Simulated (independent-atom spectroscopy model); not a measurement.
Simulated survey. Each area is atoms × Dirac-Hartree-Slater cross section × dipole angular factor (unpolarised light) × TPP-2M mean free path, with flat transmission and tabulated elemental binding energies, so there are no chemical shifts. The TPP-2M gap parameter is 1.3 eV. Listed are full shells bound by more than 14 eV, with kinetic energy above 150 eV and area above 1 % of the strongest (a doublet is listed only if both partners pass the cuts on binding and kinetic energy, and then whole if its stronger partner passes 1 %); Auger lines and the 2s levels of N, O and F are left out, and shallow levels are bands in real solids. Conditions: photon energy 1486.7 eV, 45° between source and analyser; density 7.5 g/cm³.

**Question.** Every element of the compound shows at least one peak. Which elements are present, and in what ratio?

```tsv
binding energy (eV)	relative intensity
31.4	65.5
33.6	51.5
36.8	9.0
45.3	4.0
75.6	3.9
162.5	24.3
163.6	12.4
230.9	26.9
243.5	100.0
255.9	69.2
423.6	46.4
490.4	17.8
594.1	13.5
```

In this model the signal per atom, relative to the largest, is 1.00 for the peak at 243.5, 0.135 for the peak at 230.9.

**Answer.** WS₂. Assignments: 31.4 W 4f7/2, 33.6 W 4f5/2, 36.8 W 5p3/2, 45.3 W 5p1/2, 75.6 W 5s, 162.5 S 2p3/2, 163.6 S 2p1/2, 230.9 S 2s, 243.5 W 4d5/2, 255.9 W 4d3/2, 423.6 W 4p3/2, 490.4 W 4p1/2, 594.1 W 4s. Intensity over signal per atom gives W 100.0/1.00 ≈ 100, S 26.9/0.135 ≈ 200, in the ratio 1 : 2.
